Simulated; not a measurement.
BaSn$_{2}$:
```yaml
crystal:
  lattice:
    - [4.68109, 0.00000, 0.00000]
    - [-2.34055, 4.05395, 0.00000]
    - [0.00000, 0.00000, 5.42814]
  atoms:
    - { symbol: Ba, position: [0.00000, 0.00000, 0.50000] }
    - { symbol: Sn, position: [0.66667, 0.33333, 0.89498] }
    - { symbol: Sn, position: [0.33333, 0.66667, 0.10502] }
```

Relaxed with PBEsol (plane waves, PAW). Indices refer to the conventional cell of P-3m1, a = 4.6811 Å, b = 4.6811 Å, c = 5.4281 Å, α = 90.00°, β = 90.00°, γ = 120.00°.

**Question.** Simulate the powder diffraction pattern (Mo Kα, λ = 0.71073 Å; lines above 1 %) up to 2θ = 45°.

**Answer.** Simulated powder pattern, Mo Kα, λ = 0.71073 Å (kinematic, ideal powder, no thermal factors, no anomalous dispersion; the 30 strongest lines at most, above 1 %, up to 2θ = 45°):

```csv
2θ (°),d (Å),I/Imax (%),hkl
7.51,5.428,2.7,(0001)
12.56,3.248,100,(1 0 -1 1)+(0 1 -1 1)
15.05,2.714,5.8,(0002)
17.47,2.341,44,(1 1 -2 0)
18.13,2.255,29,(0 1 -1 2)+(1 0 -1 2)
21.57,1.899,24,(0 2 -2 1)+(2 0 -2 1)
22.65,1.809,2.7,(0003)
23.13,1.772,11,(1 1 -2 2)
24.84,1.652,10,(1 0 -1 3)+(0 1 -1 3)
25.28,1.624,11,(2 0 -2 2)+(0 2 -2 2)
27.89,1.475,23,(2 1 -3 1)+(1 2 -3 1)
28.75,1.432,7.9,(1 1 -2 3)
30.49,1.351,8.7,(3 0 -3 0)
30.53,1.350,5.4,(0 2 -2 3)+(2 0 -2 3)
30.89,1.334,12,(1 2 -3 2)+(2 1 -3 2)
32.06,1.287,7.1,(0 1 -1 4)+(1 0 -1 4)
34.17,1.210,3.3,(3 0 -3 2)+(0 3 -3 2)
35.36,1.170,5.4,(2 2 -4 0)
35.39,1.169,6.7,(2 1 -3 3)+(1 2 -3 3)
36.74,1.128,4.6,(2 0 -2 4)+(0 2 -2 4)
37.66,1.101,8.6,(1 3 -4 1)+(3 1 -4 1)
38.32,1.083,3.1,(3 0 -3 3)+(0 3 -3 3)
38.62,1.075,2.2,(2 2 -4 2)
40.01,1.039,5.2,(3 1 -4 2)+(1 3 -4 2)
40.95,1.016,6.4,(1 2 -3 4)+(2 1 -3 4)
41.79,0.996,3.0,(4 0 -4 1)+(0 4 -4 1)
42.30,0.985,5.8,(1 1 -2 5)
42.40,0.983,2.2,(2 2 -4 3)
43.69,0.955,3.3,(1 3 -4 3)+(3 1 -4 3)
43.96,0.949,1.9,(0 4 -4 2)+(4 0 -4 2)
```

The workflow started from an entry of the Crystallography Open Database (COD, 293 K). Its standing as an ambient phase is unchecked. Symmetry was held in the PBEsol relaxation; its stability against distortions is not shown here. Axis ratios of metals converge slowly with the k-mesh, so a and c are less sure than the volume. Scalar-relativistic: spin–orbit coupling is off unless named, which matters more the heavier the elements.

Potentials: the later of the program's two PAW sets.
